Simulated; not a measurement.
## ZrAg: computed property card

ZrAg:
```cif
data_Ag4Zr4
_chemical_formula_sum 'Ag4 Zr4'
_space_group_name_H-M_alt 'Fm-3m'
_space_group_IT_number 225
_space_group_name_Hall '-F 4 2 3'
_cell_length_a 5.63579
_cell_length_b 5.63579
_cell_length_c 5.63579
_cell_angle_alpha 90.000
_cell_angle_beta 90.000
_cell_angle_gamma 90.000
loop_
_atom_site_label
_atom_site_type_symbol
_atom_site_symmetry_multiplicity
_atom_site_Wyckoff_symbol
_atom_site_fract_x
_atom_site_fract_y
_atom_site_fract_z
_atom_site_occupancy
Ag1 Ag 4 a 0.00000 0.00000 0.00000 1
Zr1 Zr 4 b 0.50000 0.50000 0.50000 1
```
(The calculation used a cell of 2 atoms; values per cell refer to that cell.)

Space group Fm-3m (No. 225), rock salt; conventional cell a = b = c = 5.6358 Å, α = β = γ = 90.00°.

Method: DFT-r²SCAN with PAW potentials. Structure relaxed to zero pressure with the same functional. Other levels are named where they apply.

Cell and energy:

```json
{
  "volume_per_atom": "22.38 Å³",
  "density": "7.39 g/cm³",
  "Formation energy from the elements (no fitted shifts)": "0.48 eV/atom"
}
```

Electronic structure:

```json
{
 "electronic_character": "metallic (no gap)",
 "Density of states at the Fermi level": "1.4 states/eV per atom (mean over ±0.08 eV)",
 "Gap with spin–orbit coupling": "none (metallic)"
}
```

Mechanics:

```json
{
 "Bulk modulus (Birch–Murnaghan fit)": "98.7 GPa",
 "Pressure derivative B′": "4.5",
 "Elastic constants (relaxed ions, GPa)": "C11 = 197, C12 = 49.7, C44 = -24.1",
 "mechanical_stability": "unstable (C has a negative eigenvalue)"
}
```

Charges:

```json
{
 "bader_charges": "Ag -1.57, Zr +1.57 e"
}
```

The start of the workflow was typed in or built on a structure type; neither database checked (COD, Materials Project) lists it. COD files the formula under space group No. 129. Symmetry was held in the r²SCAN relaxation. No spin polarisation was allowed. At this level its formation energy is positive and C44 is negative, so this hypothetical rock-salt cell is unstable both against the elements and against shear. As this level gives no gap, shear constants depend on the k-mesh and smearing (Fermi–Dirac, 0.1 eV here). The references are the lowest solids computed at this level, not always the standard phases. Spin–orbit coupling is left out wherever it is not named.

Potentials: the earlier of the program's two PAW sets. The files were generated under PBE; for other functionals the program regenerates the frozen cores, and for LDA and PBEsol the local potential too.
